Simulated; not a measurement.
CaTiO3:
```xyz
10
Lattice="2.6996 1.5586 4.4423 -2.6996 1.5586 4.4423 0.0000 -3.1173 4.4423" Properties=species:S:1:pos:R:3 pbc="T T T"
Ca     0.0000     0.0000     3.6790
Ca     0.0000     0.0000    10.3425
Ti     0.0000     0.0000     0.2159
Ti     0.0000     0.0000     6.8794
O      1.5270     0.4342     5.5886
O     -1.1395     1.1053     5.5886
O     -0.3875    -1.5395     5.5886
O      0.3875     1.5777     7.8097
O     -1.5601    -0.4533     7.8097
O      1.1726    -1.1244     7.8097
```

Relaxed with PBEsol. Special points in fractions of this cell's reciprocal vectors: Γ (0.000, 0.000, 0.000); T (0.500, 0.500, 0.500); H2 (0.751, 0.249, 0.500); H0 (0.500, -0.249, 0.249); L (0.500, 0.000, 0.000); S0 (0.374, -0.374, 0.000); S2 (0.626, 0.000, 0.374); F (0.500, 0.000, 0.500).

Problem. List the band energies nearest the valence-band maximum at these points for DFT-PBEsol with PAW potentials.

Solution. In eV from the valence-band maximum; about four levels below and three above (degenerate sets whole), none deeper than 8.9 eV; points with the same levels are listed once.

| k | below | above |
|---|---|---|
| Γ | -0.41 -0.22 -0.22 -0.16 | 2.85 2.85 3.03 |
| T | -0.72 -0.72 -0.72 -0.72 -0.59 -0.59 | 3.88 3.88 3.99 3.99 3.99 3.99 |
| H2 | -0.82 -0.82 -0.41 -0.41 | 3.50 3.50 4.10 4.10 |
| L | -0.53 -0.53 -0.29 -0.29 | 3.55 3.55 3.98 3.98 |
| S0 | -1.02 -0.87 -0.48 -0.12 | 3.13 3.76 4.01 |
| F | -1.21 -0.53 -0.47 0.00 | 2.95 3.87 4.07 |

Space group R3c. The start of the workflow was typed in or built on a structure type; neither database checked (COD, Materials Project) lists it. COD files the formula under space group No. 11, 62, 65, 140, 221, so this cell is another polymorph or a model. Whether it is the stable phase at ambient conditions was not checked. The PBEsol relaxation kept the symmetry of its start; phonons on a q-mesh show no instability. The workflow began spin-polarised and lost its moments.

Potentials: the later of the program's two PAW sets.
